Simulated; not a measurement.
The relaxed structure here is a generated cell of La: the first start was made by placing the elements on the sites of a structure type, and the end was not matched to a known phase here, so it may be hypothetical. Known forms of La include space group No. 194.

A relaxed structure of La. Space group Ia-3 (No. 206), AFLOW prototype A_cI16_206_c (as in Si). The numbers are results of PBE (plane waves to 420 eV, PAW, scalar-relativistic), not measurements.

```cif
data_La8
_chemical_formula_sum 'La8'
_space_group_name_H-M_alt 'P 1'
_space_group_IT_number 1
_cell_length_a 7.17910
_cell_length_b 7.17910
_cell_length_c 7.17910
_cell_angle_alpha 109.471
_cell_angle_beta 109.471
_cell_angle_gamma 109.471
loop_
_space_group_symop_operation_xyz
  'x, y, z'
loop_
_atom_site_label
_atom_site_type_symbol
_atom_site_fract_x
_atom_site_fract_y
_atom_site_fract_z
_atom_site_occupancy
La1 La 0.29339 0.29339 0.29339 1
La2 La 0.50000 0.00000 0.20661 1
La3 La 0.00000 0.20661 0.50000 1
La4 La 0.20661 0.50000 0.00000 1
La5 La 0.70661 0.70661 0.70661 1
La6 La 0.50000 0.00000 0.79339 1
La7 La 0.00000 0.79339 0.50000 1
La8 La 0.79339 0.50000 0.00000 1
```

| Quantity | Result |
|---|---|
| Volume per atom | 35.60 Å³ |
| Band gap | no gap (metallic) |
| Density of states at the Fermi level | about 1.5 states/eV/atom (0.05 eV Fermi–Dirac broadening, 8×8×8 k-mesh) |
| Shortest distances | La–La 2.97 Å |
| k-mesh | 8×8×8 |

No spin polarisation in the result.

The run could not lower the symmetry of its start; a shaken copy of this end point relaxes with PBE to Cmcm (No. 63), 0.61 eV/atom lower.
